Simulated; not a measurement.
Si:
```
CELL_PARAMETERS angstrom
      4.68254     2.70347     1.86802
     -4.68254     2.70347     1.86802
      0.00000    -5.40693     1.86802
ATOMIC_POSITIONS crystal
  Si 0.02384 0.72207 0.52628
  Si 0.97616 0.27793 0.47372
  Si 0.52628 0.02384 0.72207
  Si 0.47372 0.97616 0.27793
  Si 0.72207 0.52628 0.02384
  Si 0.27793 0.47372 0.97616
  Si 0.71575 0.71575 0.71575
  Si 0.28425 0.28425 0.28425
```

Relaxed with PBEsol. Special points in fractions of this cell's reciprocal vectors: Γ (0.000, 0.000, 0.000); L (0.500, 0.000, 0.000); T (0.500, -0.500, 0.500); P0 (0.246, -0.754, 0.246); P2 (0.246, 0.246, 0.246); F (0.500, -0.500, 0.000).

### Question
List the band energies nearest the Fermi level at these points for plane-wave PAW PBEsol.

### Answer
In eV from the Fermi level; about four levels below and three above (degenerate sets whole), none deeper than 8.9 eV; points with the same levels are listed once.

| k | below | above |
|---|---|---|
| Γ | -4.23 -4.23 -1.41 -1.41 -0.82 | 1.70 1.89 1.89 |
| L | -1.79 -1.46 -1.11 -0.15 | 0.73 1.95 2.11 |
| T | -3.00 -3.00 -2.54 -2.09 | 0.20 0.20 1.69 |
| P0 | -3.25 -3.25 -2.60 -2.60 -2.33 | 1.63 1.87 1.87 |
| F | -2.32 -1.88 -1.71 -1.31 | 0.34 0.67 1.31 |

Space group R-3. The first step of the workflow began from a Materials Project structure, measured or hypothetical; the Crystallography Open Database copy checked does not list it. It is not the phase usual at ambient conditions (space group No. 227). Symmetry was held in the PBEsol relaxation; whether a distortion lowers the energy is not shown.

Potentials: the later of the program's two PAW sets.
